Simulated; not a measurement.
A generated cell, not matched to a known phase here, of Te4Pt3: Im-3m (No. 229), cI14, AFLOW prototype A4B3_cI14_229_c_b (as in Pt3O4); a = b = c = 6.796 Å, α = β = γ = 90.00°; Pt 6b (0.000, 0.000, 0.500); Te 8c (0.250, 0.250, 0.250). Calculation: r2SCAN (plane waves to 500 eV, PAW, scalar-relativistic). Element references: Te (P3₁21), Pt (I4/mmm, a body-centred tetragonal cell, not the ambient fcc form).

Total energies (eV/atom, σ → 0; comparable only within this code, potentials and settings):

| phase | E (eV/atom) |
|---|---|
| Te4Pt3 (Im-3m) | -9369.740 |
| Te (P3₁21) | -6994.823 |
| Pt (I4/mmm) | -12536.791 |

Task: What is the energy of forming this Im-3m form of Te4Pt3 from P3₁21 Te and the I4/mmm form of Pt in the table?

Result: E_f = -9369.740 − [4 × (-6994.823) + 3 × (-12536.791)] / 7 = 0.21 eV/atom (1.5 eV per formula unit).

This is not the standard formation energy, which takes fcc Pt, the ambient form, as its reference. A lower structure of this composition may exist.

Static energies, no anion corrections, no zero-point energy. Values are rounded to 0.01 eV/atom. Not shown to be the ambient phase of their composition (a lower form may be missing, and a cell relaxed within its start's symmetry can be a saddle point): Te4Pt3 (Im-3m). Spin-orbit coupling is missing from these energies, which matters for elements this heavy. The compounds carry no spin polarisation.
